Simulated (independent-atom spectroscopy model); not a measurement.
**Tb₇MnBr₁₂: ion backscattering**

Material: Tb₇MnBr₁₂, density 5.552 g/cm³ (from a DFT-relaxed cell). Calculated for a thin film: kinematic factor at the mean atomic weight, Rutherford cross section in the laboratory frame with L'Ecuyer screening, area = atoms × cross section. Energy loss, isotope splitting and nuclear resonances are left out, resolution is ideal, and atoms about as light as the ion give no peak.

Conditions: 1.5 MeV ⁴He ions, scattering angle 160°.

```tsv
energy (keV)	assignment	relative intensity	kinematic factor	cross section (b/sr)
1130	Mn	2.1	0.7534	1.51
1235	Br	50.0	0.8232	2.96
1360	Tb	100.0	0.9069	10.2
```

Q: How do the shares of the listed intensity compare with the atomic fractions?

A: Tb: 65.7 % of the intensity, 35.0 % of the atoms; Br: 32.9 % of the intensity, 60.0 % of the atoms; Mn: 1.4 % of the intensity, 5.0 % of the atoms. The Rutherford cross section grows roughly as Z².
